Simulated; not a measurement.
SiNi2:
Space group P6₃/mmc (No. 194); a = 3.868 Å, b = 3.868 Å, c = 4.917 Å, α = 90.00°, β = 90.00°, γ = 120.00°

```csv
atom,site,symmetry,x,y,z
Si,2d,-6m2,0.6667,0.3333,0.2500
Ni,2c,-6m2,0.3333,0.6667,0.2500
Ni,2a,-3m.,0.0000,0.0000,0.0000
```

Relaxed with PBEsol.

Task: Decompose the optical modes at the zone centre into irreducible representations, and say which are infrared and Raman allowed.

Result: Point group 6/mmm: Γ_opt = 2A2u + 2B1g + B2u + 2E1u + 2E2g + E2u. Infrared: A2u, E1u. Raman: E2g.

Task: Assign frequencies (DFPT, the unnamed program at the PBEsol level (PAW)).

Result: B1g 122, E2g 134, E2u 149, A2u 178, A2u 205, E1u 227, B1g 276, B2u 308, E1u 393, E2g 407 cm⁻¹.

Subscripts of B labels follow the axes of the standard setting.

Space group P6_3/mmc. The first step of the workflow began from a Materials Project structure, measured or hypothetical; the Crystallography Open Database files this formula in space group No. 194, but the cells were not matched. Its standing as an ambient phase is unchecked. Symmetry was held in the PBEsol relaxation; of distortions, only those at the zone centre were tested. No spin polarisation was allowed. As this level gives no gap, phonon frequencies hold no LO–TO term and depend on the k-mesh and smearing (Fermi–Dirac, 0.1 eV here).

Potentials: the later of the program's two PAW sets.
